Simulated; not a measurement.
An input:

Input:
```yaml
crystal:
  lattice:
    - [0.0, 2.83, 2.83]
    - [2.83, 0.0, 2.83]
    - [2.83, 2.83, 0.0]
  atoms:
    - { symbol: Ge, position: [0.5, 0.5, 0.5] }
    - { symbol: Ge, position: [0.75, 0.75, 0.75] }
kpoints:
  mp_grid: { grid: [7, 7, 7] }
basis: { xc_grid: 2 }
hamiltonian:
  xc: pbesol
  pseudopotentials: { paw: { folder: ./paw }, kind: paw }
scf:
  occupations: { method: gaussian, width: 0.05 }
relax:
  f_tol: 0.02
  max_steps: 150
  cell: {}
output: { eigenvalues: true }
```

Problem. How many symmetry operations and irreducible k-points will the run report?

Solution. 48 operations, 20 of 343 k-points.

Problem. With a cutoff of 420 eV, how many plane waves at Γ?

Solution. 893.

It took about 4 core-seconds (a rough figure) on shared server cores.

Space group Fd-3m (diamond). Symmetry was held in the PBEsol relaxation.

Potentials: the earlier of the program's two PAW sets. The files were generated under PBE; for other functionals the program regenerates the frozen cores, and for LDA and PBEsol the local potential too.

The program is a plane-wave DFT code.
